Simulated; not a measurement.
Is this KTaO2 stable against decomposition?

Method: DFT PBE, scalar-relativistic, plane waves, PAW. Settings: cutoff 420 eV, Γ-centred meshes spaced at most about 0.3 Å⁻¹ (2π included), Gaussian smearing. No spin polarisation.

Formation energies are uncorrected and refer to the elements' standard structures at the same level (O₂ as a molecule).

Temperature and zero-point effects are left out. Spin–orbit coupling, which can matter for Ta, is left out.

The competitors are the elements and 16 reference phases of this chemical system (from databases or known types, among them K2Ta15O32, K2Ta4O11, K3Ta8O21, KTa5O13, KTaO3, Ta2O3, Ta2O5, Ta4O), relaxed at the same level; some compounds that the Crystallography Open Database lists (Ta2O, Ta3O8) aren't among them, so the margin is a lower bound.

The candidate was reached from: NaNbS2 type (P6_3/mmc).

```
K Ta O
1.0
     3.00573    0.00000    0.00000
    -1.50286    2.60304    0.00000
     0.00000    0.00000   13.28147
K Ta O
2 2 4
Direct
  0.00000 0.00000 0.00000
  0.00000 0.00000 0.50000
  0.00000 0.00000 0.25000
  0.00000 0.00000 0.75000
  0.33333 0.66667 0.15134
  0.33333 0.66667 0.34866
  0.66667 0.33333 0.65134
  0.66667 0.33333 0.84866
```

Problem. Is it stable, and against what?

Solution. Not stable. Its formation energy is -2.003 eV/atom. The lowest competing mixture at this composition is this:

| phase | space group | source | share of atoms | ΔE_f (eV/atom) |
| --- | --- | --- | --- | --- |
| K | - | element | 0.0833 | -0.0013 |
| Ta | - | element | 0.0833 | -0.0011 |
| KTaO3 | Pm-3m (No. 221) | COD | 0.8333 | -2.658 |

The lowest database cells of K (-0.0013) and Ta (-0.0011) lie slightly below the reference, hence the non-zero entries.

The mixture lies at -2.215 eV/atom, and the candidate lies at least 0.21 eV/atom above it. The candidate matches no cell in the subsets of the Crystallography Open Database and the Materials Project at hand. The margin is far too high for a likely synthesis.
